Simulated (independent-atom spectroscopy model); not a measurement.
## Neutron scattering length density of MnSi

Material: MnSi, density 5.831 g/cm³ (from a cell in the Crystallography Open Database). Calculated from tabulated bound coherent scattering lengths (real part) and cross sections, with absorption scaled as 1/v; nuclear scattering only.

Wavelength 1.798 Å.

| Quantity | Value |
| --- | --- |
| Scattering length density | 0.169 × 10⁻⁶ Å⁻² |
| Critical q | 0.00292 Å⁻¹ |
| Absorption coefficient | 0.570 cm⁻¹ |
| Incoherent coefficient | 0.0171 cm⁻¹ |
| N × coherent cross section (no crystal structure) | 0.166 cm⁻¹ |
| 1/e length, absorption and incoherent | 17.0 mm |
| X-ray scattering length density at Cu Kα (rₑNΣf₁, Henke) | 46.1 × 10⁻⁶ Å⁻² |
